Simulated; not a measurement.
**Th3Cd**

Level of theory: DFT, LDA, scalar-relativistic, no spin polarisation; plane waves to 420 eV with PAW datasets, Γ-centred 10×10×10 mesh, 0.05 eV Gaussian smearing; PAW files: the program's generated set soft_2.

```cif
data_structure
_symmetry_space_group_name_H-M 'P 1'
_symmetry_Int_Tables_number 1
_cell_length_a 5.9953
_cell_length_b 5.9953
_cell_length_c 5.9953
_cell_angle_alpha 132.691
_cell_angle_beta 132.691
_cell_angle_gamma 69.140
_cell_volume 114.26
loop_
_atom_site_label
_atom_site_type_symbol
_atom_site_fract_x
_atom_site_fract_y
_atom_site_fract_z
_atom_site_occupancy
Cd1 Cd 0.00000 0.00000 0.00000 1
Th1 Th 0.75000 0.25000 0.50000 1
Th2 Th 0.25000 0.75000 0.50000 1
Th3 Th 0.50000 0.50000 0.00000 1
```

The chain of runs began from a structure of the Materials Project database, expanded in volume; all values here are this work's own. Such entries can be computed or ordered models and not known phases.

The pressure at this geometry is -1.6 GPa.

Which orbitals carry the states at the Fermi level, and how many states are there?

Within 0.1 eV of it: Th 6d 58 %, Th 5f 32 % (shares among the projected shells; no valence p shell of Th is among them). The density of states at the Fermi level is about 3.8 states/eV per cell, averaged over 0.3 eV.

Density of states (tetrahedra, averaged over 0.4 eV; states/eV per cell of 4 atoms; energy in eV from the Fermi level; projections on Löwdin-orthogonalised atomic orbitals, summed over sites):

| E | total | Th 5f | Th 6d | Th 7s | Cd 5s | Th 6p |
| --- | --- | --- | --- | --- | --- | --- |
| -6.05 | 0.0 | 0.0 | 0.0 | 0.0 | 0.0 | 0.0 |
| -5.65 | 0.2 | 0.0 | 0.0 | 0.1 | 0.0 | 0.0 |
| -5.25 | 0.3 | 0.0 | 0.0 | 0.2 | 0.1 | 0.0 |
| -4.85 | 0.6 | 0.0 | 0.1 | 0.2 | 0.2 | 0.0 |
| -4.45 | 2.6 | 0.1 | 1.1 | 0.3 | 1.0 | 0.1 |
| -4.05 | 1.3 | 0.0 | 0.5 | 0.1 | 0.6 | 0.1 |
| -3.65 | 0.0 | 0.0 | 0.0 | 0.0 | 0.0 | 0.0 |
| -3.25 | 0.3 | 0.0 | 0.2 | 0.1 | 0.0 | 0.0 |
| -2.85 | 1.5 | 0.0 | 0.9 | 0.5 | 0.0 | 0.0 |
| -2.45 | 2.5 | 0.1 | 1.3 | 0.9 | 0.1 | 0.1 |
| -2.05 | 2.4 | 0.1 | 1.7 | 0.4 | 0.0 | 0.1 |
| -1.65 | 6.1 | 0.4 | 4.6 | 0.6 | 0.0 | 0.1 |
| -1.25 | 5.6 | 0.5 | 4.3 | 0.4 | 0.0 | 0.1 |
| -0.85 | 4.2 | 0.6 | 3.1 | 0.2 | 0.0 | 0.1 |
| -0.45 | 4.8 | 0.9 | 3.3 | 0.2 | 0.1 | 0.1 |
| -0.05 | 3.9 | 1.1 | 2.3 | 0.2 | 0.0 | 0.1 |
| 0.35 | 7.2 | 3.0 | 3.4 | 0.2 | 0.1 | 0.2 |
| 0.75 | 7.1 | 4.0 | 2.4 | 0.3 | 0.1 | 0.1 |
| 1.15 | 7.9 | 5.3 | 1.9 | 0.3 | 0.1 | 0.1 |
| 1.55 | 16.3 | 12.8 | 2.8 | 0.2 | 0.1 | 0.2 |
| 1.95 | 16.4 | 13.8 | 1.8 | 0.3 | 0.0 | 0.2 |
| 2.35 | 14.8 | 12.7 | 1.6 | 0.2 | 0.0 | 0.1 |
| 2.75 | 15.9 | 14.4 | 1.2 | 0.1 | 0.0 | 0.0 |
| 3.15 | 21.2 | 19.0 | 1.9 | 0.1 | 0.0 | 0.0 |
| 3.55 | 9.8 | 6.7 | 2.5 | 0.2 | 0.1 | 0.1 |

No spin–orbit coupling, a notable omission for heavy elements.

Cost: the LDA single point behind this (4 atoms in its input) took 53 s of wall time on 4 threads (processor not recorded). The command was `dft run input.yaml --threads 4 --pin off --max-ram 4096MiB --backend cpu --events-out ev --progress --plain --runs-dir out`. The program was a development build.
